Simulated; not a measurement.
```yaml
crystal:
  lattice:
    - [0.0, 3.4766091955, 3.4766091955]
    - [3.4766091955, 0.0, 3.4766091955]
    - [3.4766091955, 3.4766091955, 0.0]
  atoms:
    - { symbol: Cm, position: [0.0, 0.0, 0.0], spin: 7.0 }
    - { symbol: As, position: [0.25, 0.25, 0.25] }
basis:
  ecutwfc: 420
  ecutrho_ratio: 4
kpoints:
  mp_grid: { grid: [6, 6, 6] }
hamiltonian:
  xc: pbesol
scf:
  occupations: { method: gaussian, width: 0.05 }
output:
  forces: true
  stress: true
  eigenvalues: true
  populations: true
magnetization:
  spin_polarized: true
```

Q: What does this input ask for?

A: It asks for a single-point calculation of CmAs with PBEsol (scalar-relativistic), a cutoff of 420 eV (density cutoff 4 times that), a Γ-centred 6×6×6 mesh and Gaussian smearing of 0.05 eV, with collinear spin, starting moments 7.00, 0.00 μB on the atoms in order. Forces, stress and eigenvalues are wanted, and also Löwdin populations.

Q: How large is the problem?

A: 33 valence electrons, 1639 plane waves at Γ, 24 symmetry operations and 16 irreducible k-points; it took 9 SCF iterations in all.

Launched as:
```sh
dft run input.yaml --threads 4 --pin off --max-ram 4096MiB --backend cpu --events-out ev --progress --plain --runs-dir out
```

Q: About how long does the run take on 4 threads of Arm Neoverse N1, on a shared host, and how much memory does it need?

A: About 5.3 s, with a peak of 0.44 GiB.

This is a trial structure; measured cells of the compound in the Crystallography Open Database are in space group Fm-3m (rock salt).
